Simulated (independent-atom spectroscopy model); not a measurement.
# Microprobe k-ratios of MnMoN₂

Material: MnMoN₂, density 7.216 g/cm³ (from a DFT-relaxed cell). Simulated microprobe data: single-scattering Monte Carlo (8000 tracks, Dirac elastic cross sections, Joy-Luo stopping), k-ratios against notional pure-element standards, absorption on the way out, no fluorescence or Coster-Kronig feeding. H to Be give no line. Absorption of lines under 1 keV comes from tables that are poor there, so their k-ratios are uncertain by tens of per cent; lines near an edge of the matrix are ill-defined too.

Input settings:

```yaml
task: "epma"
elements: ["Mn", "Mo", "N"]
counts: [1, 1, 2]
density: 7.216   # g/cm^3
beam_energy: 15.0   # keV
take_off_angle: 40   # deg
```

Beam 15 keV at normal incidence, take-off angle 40°.

| line | mass share (%) | k-ratio | k / mass fraction | escaping fraction | mean depth (nm) |
| --- | --- | --- | --- | --- | --- |
| Mn Kα | 30.7 | 0.297 | 0.97 | 0.96 | 190 |
| Mo Lα | 53.6 | 0.489 | 0.91 | 0.84 | 230 |
| N Kα | 15.7 | 0.0411 | 0.26 | 0.12 | 260 |

Run: 0.81 s of CPU time on 1 thread of Intel(R) Xeon(R) Processor @ 2.60GHz (shared host), peak memory 0.87 GiB. The time includes the standards where they had not yet been cached.
